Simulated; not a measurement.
**AcAs (zincblende structure)**

The computed numbers are results of PBEsol, scalar-relativistic (no spin polarisation) in a plane-wave PAW code at 600 eV, Γ-centred 6×6×6 mesh, 0.05 eV Gaussian smearing; PAW files: the program's generated set soft_2.

```
Ac As
1.0
     0.00000    3.47898    3.47898
     3.47898    0.00000    3.47898
     3.47898    3.47898    0.00000
Ac As
1 1
Direct
  0.00000 0.00000 0.00000
  0.25000 0.25000 0.25000
```

This is a trial structure made by placing the elements on a prototype's sites, so it needn't be the stable form.

Cell and atoms are those of this level's equilibrium.

Elastic constants come from the stress of slightly strained cells with relaxed atoms, in GPa, Voigt order xx, yy, zz, yz, xz, xy in the Cartesian frame of the vectors above.

```
42.46 40.59 40.59  0.00  0.00  0.00
40.59 42.46 40.59  0.00  0.00  0.00
40.59 40.59 42.46  0.00  0.00  0.00
 0.00  0.00  0.00  5.93  0.00  0.00
 0.00  0.00  0.00  0.00  5.93  0.00
 0.00  0.00  0.00  0.00  0.00  5.93
```

Task: Work out the Voigt, Reuss and Hill moduli.

Result: Voigt: K = (C11 + C22 + C33 + 2(C12 + C13 + C23))/9 = 41 GPa, G = (C11 + C22 + C33 − C12 − C13 − C23 + 3(C44 + C55 + C66))/15 = 3.9 GPa. Reuss, from the compliances S = C⁻¹: K = 41 GPa, G = 1.9 GPa. Hill means: K = 41 GPa, G = 2.9 GPa.

Task: And Young's modulus, Poisson's ratio, Pugh's ratio and the anisotropy?

Result: E = 9KG/(3K + G) = 8.5 GPa, ν = (3K − 2G)/(6K + 2G) = 0.47, K/G = 14.16 (large because the crystal is close to a shear instability, so Pugh's rule says nothing here), universal anisotropy index 5G_V/G_R + K_V/K_R − 6 = 5.4. The eigenvalues of C are 1.9, 1.9, 5.9, 5.9, 5.9, 124 GPa, all positive, but the least is small beside K: G and all that follows from it hang on a small difference and are uncertain.

Voigt's and Reuss's shear moduli differ by over a factor of two, so their mean gives no reliable sound velocity or Debye temperature.

The equation of state, an independent route, gives B0 = 41 GPa, against 41 GPa here.

It took about 4 core-minutes on a shared host.

 Spin–orbit coupling, which matters for such heavy elements, is left out.
